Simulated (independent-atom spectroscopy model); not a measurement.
## X-ray reflectivity of Cr / GaAs / MgO

Calculated: specular X-ray reflectivity by Parratt recursion with Névot-Croce roughness and Henke factors; no beam divergence or background; θ is the grazing angle of incidence, not 2θ. Photon energy 10000 eV; layers from the top.

| layer | density (g/cm³) | thickness (nm) | roughness of its top (nm) |
| --- | --- | --- | --- |
| Cr | 6.6 | 3.93 | 0.89 |
| GaAs | 4.93 | 1.91 | 0.45 |
| MgO | 3.58 | substrate | 0.64 |

| θ (°) | log₁₀ R |
| --- | --- |
| 0.1 | -0.02 |
| 0.15 | -0.04 |
| 0.2 | -0.07 |
| 0.25 | -0.54 |
| 0.3 | -0.87 |
| 0.35 | -1.13 |
| 0.4 | -1.38 |
| 0.45 | -1.63 |
| 0.5 | -1.87 |
| 0.55 | -2.13 |
| 0.6 | -2.40 |
| 0.65 | -2.68 |
| 0.7 | -2.98 |
| 0.75 | -3.30 |
| 0.8 | -3.65 |
| 0.85 | -4.06 |
| 0.9 | -4.53 |
| 0.95 | -5.05 |
| 1 | -5.26 |
| 1.05 | -5.07 |
| 1.1 | -4.89 |
| 1.15 | -4.80 |
| 1.2 | -4.76 |
| 1.25 | -4.78 |
| 1.3 | -4.83 |
| 1.35 | -4.91 |
| 1.4 | -5.01 |
| 1.45 | -5.15 |
| 1.5 | -5.30 |
| 1.55 | -5.46 |
| 1.6 | -5.64 |
| 1.65 | -5.81 |
| 1.7 | -5.97 |
| 1.75 | -6.11 |
| 1.8 | -6.22 |
| 1.85 | -6.31 |
| 1.9 | -6.38 |
| 1.95 | -6.46 |
| 2 | -6.53 |
| 2.05 | -6.62 |

The reflectivity stays below one half from 0.25° on. Away from its ends the grid shows 1 minimum deeper than 0.02 in log₁₀ R, and log₁₀ R is -6.6 at 2.05°.
